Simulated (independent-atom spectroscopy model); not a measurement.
**X-ray reflectivity of TiSi₂ / Al₂O₃**

Model calculation of the specular X-ray reflectivity by Parratt recursion with Névot-Croce roughness and Henke factors; no beam divergence or background; θ is the grazing angle of incidence, not 2θ. Photon energy 8047.8 eV; layers from the top.

| layer | density (g/cm³) | thickness (nm) | roughness of its top (nm) |
| --- | --- | --- | --- |
| TiSi₂ | 3.74 | 1.85 | 0.62 |
| Al₂O₃ | 3.95 | substrate | 0.44 |

| θ (°) | log₁₀ R |
| --- | --- |
| 0.1 | -0.01 |
| 0.15 | -0.02 |
| 0.2 | -0.02 |
| 0.25 | -0.04 |
| 0.3 | -0.56 |
| 0.35 | -1.19 |
| 0.4 | -1.58 |
| 0.45 | -1.89 |
| 0.5 | -2.15 |
| 0.55 | -2.37 |
| 0.6 | -2.58 |
| 0.65 | -2.77 |
| 0.7 | -2.94 |
| 0.75 | -3.11 |
| 0.8 | -3.26 |
| 0.85 | -3.41 |
| 0.9 | -3.55 |
| 0.95 | -3.69 |
| 1 | -3.82 |
| 1.05 | -3.94 |
| 1.1 | -4.06 |
| 1.15 | -4.18 |
| 1.2 | -4.29 |
| 1.25 | -4.40 |
| 1.3 | -4.50 |
| 1.35 | -4.61 |
| 1.4 | -4.71 |
| 1.45 | -4.80 |
| 1.5 | -4.90 |
| 1.55 | -4.99 |
| 1.6 | -5.09 |
| 1.65 | -5.18 |
| 1.7 | -5.27 |
| 1.75 | -5.36 |
| 1.8 | -5.46 |
| 1.85 | -5.55 |
| 1.9 | -5.65 |
| 1.95 | -5.74 |
| 2 | -5.84 |
| 2.05 | -5.94 |
| 2.1 | -6.04 |
| 2.15 | -6.14 |
| 2.2 | -6.25 |
| 2.25 | -6.36 |
| 2.3 | -6.47 |
| 2.35 | -6.59 |
| 2.4 | -6.70 |
| 2.45 | -6.82 |
| 2.5 | -6.95 |
| 2.55 | -7.08 |

The reflectivity stays below one half from 0.3° on. Away from its ends the grid shows no minima deeper than 0.02 in log₁₀ R, and log₁₀ R is -7.1 at 2.55°.
